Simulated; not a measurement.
The cell whose phonons are given is a generated cell of GaPt: the first start was made by placing the elements on the sites of a structure type, and the end was not matched to a known phase here, so it may be hypothetical.

Phonons of a relaxed structure of GaPt by density-functional perturbation theory (low response-accuracy setting, no LO–TO term) at Γ and zone-boundary points with q components 0 or ½ of the primitive reciprocal vectors. These are PBE (plane waves to 420 eV, PAW, scalar-relativistic) values and carry that method's errors. Γ-centred k-mesh 14×14×10, Fermi–Dirac smearing 0.05 eV. The values are rounded to 5 cm⁻¹; in metals and narrow-gap cells they move by 10 % and more with mesh and smearing.

```
GaPt
1.0
    3.46796     0.00000     0.00000
    0.00000     3.46796     0.00000
    0.00000     0.00000     5.31093
Ga Pt
2 2
Direct
  0.50000   0.00000   0.66075
  0.00000   0.50000   0.33925
  0.50000   0.00000   0.17270
  0.00000   0.50000   0.82730
```

Space group P4/nmm (No. 129).

Problem. Are there soft modes? Where, and how strong?

Solution. It is dynamically unstable: imaginary modes at M (½, ½, 0) (50i cm⁻¹).

Problem. Give the phonon wavenumbers.

Solution. 
```
q                               wavenumbers (cm⁻¹; i marks imaginary)
-----------  --------------------------------------------------------
Γ                  0 (×3), 55 (×2), 110, 140 (×2), 165 (×2), 185, 195
X (½, 0, 0)   65 (×2), 70 (×2), 85 (×2), 145 (×2), 160 (×2), 205 (×2)
M (½, ½, 0)  50i (×2), 25 (×2), 80 (×2), 155 (×2), 180 (×2), 195 (×2)
Z (0, 0, ½)  40 (×2), 55 (×2), 100, 110, 145 (×2), 160 (×2), 175, 190
```

Problem. The atoms are displaced along the most unstable mode at M (½, ½, 0) (one member of a degenerate set) (largest move 0.15 Å) and cell and atoms are relaxed. What results?

Solution. The pattern moves Ga by 0.99, Pt by 1.00 (largest amplitude of each element, relative to the largest of all) and lowers the symmetry to P2₁2₁2 (No. 18) in a cell of 8 atoms. On relaxation it does not go back: it reaches Pbcm (No. 57), AFLOW prototype AB_oP8_57_d_d (as in TlF), 0.02 eV/atom below the parent; volume -1.1 %.

GaPt is taken in the orthorhombic space group Pbcm (No. 57), Pearson symbol oP8. Conventional cell: a = 5.2928 Å, b = 4.9628 Å, c = 4.8101 Å, α = 90.00°, β = 90.00°, γ = 90.00°. Ga on 4d is coordinated by 6 Pt at 2.600–2.693 Å and 6 Ga at 3.011–3.097 Å. Pt on 4d is surrounded by 6 Ga at 2.600–2.693 Å and 6 Pt at 3.065–3.100 Å. (Neighbours: up to the widest gap in distance over summed covalent radii, below 1.35, at either atom.)

No spin polarisation in the result.
